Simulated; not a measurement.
BAs (zinc blende, F-43m) under volume change, the unnamed program at the r²SCAN level (PAW), scaled uniformly.

```json
[
 {"V (Å³/atom)": "12.442", "E − E(relaxed) (meV/atom)": "57.2", "P (GPa)": "16.11", "gap on the k-mesh (eV)": "1.27"},
 {"V (Å³/atom)": "12.853", "E − E(relaxed) (meV/atom)": "24.1", "P (GPa)": "9.91", "gap on the k-mesh (eV)": "1.31"},
 {"V (Å³/atom)": "13.263", "E − E(relaxed) (meV/atom)": "5.7", "P (GPa)": "4.58", "gap on the k-mesh (eV)": "1.34"},
 {"V (Å³/atom)": "13.673", "E − E(relaxed) (meV/atom)": "0.0", "P (GPa)": "0.01", "gap on the k-mesh (eV)": "1.37"},
 {"V (Å³/atom)": "14.083", "E − E(relaxed) (meV/atom)": "5.1", "P (GPa)": "-3.92", "gap on the k-mesh (eV)": "1.40"},
 {"V (Å³/atom)": "14.493", "E − E(relaxed) (meV/atom)": "19.6", "P (GPa)": "-7.29", "gap on the k-mesh (eV)": "1.43"},
 {"V (Å³/atom)": "14.904", "E − E(relaxed) (meV/atom)": "42.1", "P (GPa)": "-10.18", "gap on the k-mesh (eV)": "1.46"}
]
```

Task: What does a third-order Birch–Murnaghan fit give for V₀, B₀ and B′?

Result: V₀ = 13.67 Å³/atom, B₀ = 141 GPa, B′ = 4.1.

Task: How does the gap respond to pressure near equilibrium?

Result: dE_g/d ln V ≈ 1.0 eV, so dE_g/dP = −(dE_g/d ln V)/B₀ ≈ -7.3 meV/GPa (for the gap sampled on this mesh).

The r²SCAN relaxation kept the symmetry of its start; phonons on a q-mesh show no instability. Spin–orbit coupling is left out wherever it is not named.

Potentials: the earlier of the program's two PAW sets. The files were generated under PBE; for other functionals the program regenerates the frozen cores, and for LDA and PBEsol the local potential too.
